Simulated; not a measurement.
## Which starts lead to the lowest Ta3BiO3 cell?

Method: DFT PBE, scalar-relativistic, plane waves, PAW. Each cell gets a short relaxation within its symmetry: 420 eV, a coarse mesh through Γ, smearing of 0.15 eV, at most 16 steps to 0.08 eV/Å and 0.8 GPa. No spin polarisation. Energies are free energies per atom, good to about 0.1 eV/atom between metallic cells, end volumes are rough, and groups of ends are read at 0.1 Å.

The candidates are structure types from databases with the species swapped, cells proposed by chemical analogy and random cells on Wyckoff sites, with guessed sizes.

| # | made from | sites | V start (Å³/atom) |
| --- | --- | --- | --- |
| 1 | random sites (Cmmm) | Ta 4h, 2a; Bi 2b; O 4f, 2c | 15.9 |
| 2 | random sites (Cmm2) | Ta 4e, 2a; Bi 2b; O 4e, 2a | 19.2 |
| 3 | random sites (P4mm) | Ta 2c, 1a; Bi 1b; O 1b, 1a, 1a | 16.8 |
| 4 | Zn3SbN3 cell (Cm) | Ta 2a, 4b; Bi 2a; O 4b, 2a | 15.0 |
| 5 | random sites (R-3m) | Ta 9e; Bi 3b; O 3a, 6c | 18.5 |
| 6 | random sites (P4mm) | Ta 1a, 1a, 1b; Bi 1b; O 2c, 1a | 19.0 |
| 7 | random sites (Pm-3m) | Ta 3d; Bi 1b; O 3c | 15.8 |
| 8 | proposed by analogy (P4/mmm) | Ta 1b, 2h; Bi 1a; O 2g, 1d | 14.8 |
| 9 | random sites (P4/mmm) | Ta 2f, 1a; Bi 1c; O 1b, 2h | 16.5 |
| 10 | random sites (P4mm) | Ta 2c, 1b; Bi 1a; O 1b, 2c | 17.5 |
| 11 | random sites (P4mm) | Ta 1a, 2c; Bi 1a; O 2c, 1b | 15.5 |
| 12 | random sites (P4/mmm) | Ta 1d, 2e; Bi 1c; O 2g, 1a | 16.6 |
| 13 | random sites (R-3m) | Ta 9e; Bi 3b; O 9d | 15.5 |
| 14 | Si3P3Rh cell (P1) | Ta 1a, 1a, 1a; Bi 1a; O 1a, 1a, 1a | 15.1 |
| 15 | random sites (P3m1) | Ta 3d; Bi 1a; O 3d | 18.4 |
| 16 | random sites (P-3m1) | Ta 3f; Bi 1a; O 2d, 1b | 15.9 |
| 17 | random sites (I-4m2) | Ta 4f, 2b; Bi 2d; O 4e, 2a | 17.1 |
| 18 | random sites (P6/mmm) | Ta 2c, 1a; Bi 1b; O 3f | 15.8 |
| 19 | random sites (P-62m) | Ta 3g; Bi 1b; O 2c, 1a | 17.3 |
| 20 | random sites (C2/m) | Ta 4i, 2d; Bi 2b; O 4e, 2c | 17.6 |
| 21 | random sites (P3m1) | Ta 3d; Bi 1b; O 1c, 1b, 1b | 15.6 |
| 22 | proposed by analogy (Pm-3m) | Ta 3c; Bi 1a; O 3d | 14.8 |
| 23 | proposed by analogy (P4/mmm) | Ta 1c, 2e; Bi 1a; O 2f, 1d | 14.8 |
| 24 | random sites (Cmmm) | Ta 4g, 2c; Bi 2b; O 4e, 2a | 17.4 |
| 25 | proposed by analogy (Pm-3n) | Ta 6c; Bi 2a; O 6d | 14.8 |
| 26 | Ca3BN3 cell (P4/mmm) | Ta 1a, 2h; Bi 1b; O 2g, 1c | 14.4 |
| 27 | Ca3PCl3 cell (Pm-3m) | Ta 3d; Bi 1a; O 3c | 15.9 |
| 28 | Mg3BN3 cell (Pmmm) | Ta 1a, 2t; Bi 1c; O 1f, 2q | 12.9 |

**Question.** Rank the ends, and say which starts fall together.

**Answer.** The lowest end, though stopped early, has space group Cm (No. 8) and 17.7 Å³/atom; only candidate 4 reaches it. The lowest start before relaxing, candidate 25, ends 0.27 eV/atom higher, so unrelaxed energies would have misled.

| # | E start (eV/atom) | E end (eV/atom) | end group | V end (Å³/atom) | finished | same end as |
| --- | --- | --- | --- | --- | --- | --- |
| 4 | 0.94 | 0.00 | Cm | 17.7 | stopped early | - |
| 14 | 2.43 | 0.13 | P1 | 15.7 | stopped early | - |
| 6 | 1.96 | 0.24 | P4mm | 17.6 | stopped early | - |
| 3 | 2.23 | 0.25 | P4mm | 18.4 | stopped early | - |
| 25 | 0.27 | 0.27 | Pm-3n | 15.0 | yes | - |
| 28 | 5.04 | 0.40 | P4/mmm | 15.0 | stopped early | - |
| 26 | 6.97 | 0.45 | P4/mmm | 14.9 | stopped early | - |
| 8 | 0.66 | 0.48 | P4/mmm | 14.1 | yes | - |
| 20 | 3.22 | 0.50 | C2/m | 15.7 | stopped early | - |
| 2 | 2.86 | 0.57 | Cmm2 | 20.3 | stopped early | - |
| 15 | 1.56 | 0.58 | P3m1 | 18.3 | yes | - |
| 1 | 2.64 | 0.58 | Cmmm | 19.9 | yes | - |
| 10 | 4.38 | 0.63 | P4mm | 20.6 | stopped early | - |
| 11 | 4.57 | 0.67 | P4mm | 19.7 | stopped early | - |
| 5 | 4.15 | 0.71 | R-3m | 18.8 | yes | - |
| 23 | 1.11 | 0.76 | P4/mmm | 15.0 | yes | - |
| 22 | 0.95 | 0.93 | Pm-3m | 14.1 | yes | - |
| 7 | 1.03 | 0.93 | Pm-3m | 14.1 | yes | 22 |
| 16 | 3.73 | 0.94 | P-3m1 | 18.5 | yes | - |
| 24 | 6.14 | 1.09 | Cmmm | 27.1 | yes | - |
| 18 | 6.71 | 1.09 | P6/mmm | 28.7 | yes | - |
| 17 | 2.27 | 1.27 | I-4m2 | 15.8 | yes | - |
| 19 | 3.71 | 1.41 | P6/mmm | 15.7 | yes | - |
| 21 | 9.40 | 1.51 | P3m1 | 23.0 | stopped early | - |
| 13 | 1.81 | 1.70 | R-3m | 16.9 | yes | - |
| 27 | 2.02 | 1.89 | Pm-3m | 18.1 | yes | - |
| 12 | 2.60 | 2.24 | P4/mmm | 18.7 | yes | - |
| 9 | 4.60 | 2.87 | P4/mmm | 23.6 | yes | - |

Energies count from the lowest end; groups are read at 0.1 Å. Cells stopped early, at the step cap or the time limit, are upper bounds. Ends are matched loosely, so a merged end can be a slightly distorted copy, and ends listed apart can be strained forms of one structure.

These runs have no spin–orbit coupling, which can matter for Bi and Ta. The runs shown took about 12 CPU minutes on Intel(R) Xeon(R) 6975P-C (Granite Rapids), a shared host. Some types were kept out of the candidates beforehand, so the set may lack a known form.
